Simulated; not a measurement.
ScTlP₂S₇:
```yaml
crystal:
  lattice:
    - [4.33542, 4.92973, 0.00000]
    - [-4.33542, 4.92973, 0.00000]
    - [-0.88151, 0.00000, 6.21690]
  atoms:
    - { symbol: Sc, position: [0.55269, 0.55269, 0.00000] }
    - { symbol: Tl, position: [0.16492, 0.16492, 0.50000] }
    - { symbol: P, position: [0.10145, 0.70656, 0.09066] }
    - { symbol: P, position: [0.70656, 0.10145, 0.90934] }
    - { symbol: S, position: [0.35742, 0.69442, 0.29954] }
    - { symbol: S, position: [0.69442, 0.35742, 0.70046] }
    - { symbol: S, position: [0.57776, 0.17675, 0.17496] }
    - { symbol: S, position: [0.17675, 0.57776, 0.82504] }
    - { symbol: S, position: [0.03357, 0.03357, 0.00000] }
    - { symbol: S, position: [0.87724, 0.60216, 0.25037] }
    - { symbol: S, position: [0.60216, 0.87724, 0.74963] }
```

Relaxed with r²SCAN+D4.

Task: Give charges and volumes of the independent atoms from Bader basins, DFT-r²SCAN+D4 with PAW potentials.

Result: 

```csv
atom,Bader charge (e),Bader volume (Å³)
Sc1,+1.87,10.2
Tl2,+0.75,32.9
P3,+1.67,9.9
S5,-0.88,28.4
S7,-0.88,30.2
S9,-0.62,25.7
S10,-0.91,29.9
```

Space group C2. The first step of the workflow began from a Materials Project structure, measured or hypothetical; the Crystallography Open Database copy checked does not list it. Whether it is the stable phase at ambient conditions was not checked. Symmetry was held in the r²SCAN+D4 relaxation; its stability against distortions is not shown here. No spin polarisation was allowed. Scalar-relativistic: spin–orbit coupling is off unless named, which matters more the heavier the elements.

Potentials: the later of the program's two PAW sets.
